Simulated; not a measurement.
ZnSnN$_{2}$:
```yaml
crystal:
  lattice:
    - [1.58223, 0.91350, 5.13544]
    - [-1.58223, 0.91350, 5.13544]
    - [0.00000, -1.82700, 5.13544]
  atoms:
    - { symbol: Zn, position: [0.00000, 0.00000, 0.00000] }
    - { symbol: Sn, position: [0.50000, 0.50000, 0.50000] }
    - { symbol: N, position: [0.75275, 0.75275, 0.75275] }
    - { symbol: N, position: [0.24725, 0.24725, 0.24725] }
```

Cartesian axes are those of the cell as given.

Give the high-frequency dielectric tensor and the Born effective charge tensors of the independent atoms from DFPT, PBEsol (plane waves, PAW).


ε∞:
```
9.43  0.00  0.00
0.00  9.43  0.00
0.00  0.00  9.00
```
Z* of atom 1 (Zn), rows: field, columns: displacement, in e:
```
2.61  0.00  0.00
0.00  2.61  0.00
0.00  0.00  3.17
```
Z* of atom 2 (Sn), rows: field, columns: displacement, in e:
```
4.53  0.00  0.00
0.00  4.53  0.00
0.00  0.00  3.18
```
Z* of atom 3 (N), rows: field, columns: displacement, in e:
```
-3.57   0.00   0.00
 0.00  -3.57   0.00
 0.00   0.00  -3.17
```


Space group R-3m. The start of the workflow was typed in or built on a structure type; neither database checked (COD, Materials Project) lists it. Whether it is the stable phase at ambient conditions was not checked. Symmetry was held in the PBEsol relaxation. At this level the phase is mechanically unstable. Its formation energy is positive at this level. Spin–orbit coupling is left out wherever it is not named.

Potentials: the earlier of the program's two PAW sets. The files were generated under PBE; for other functionals the program regenerates the frozen cores, and for LDA and PBEsol the local potential too.
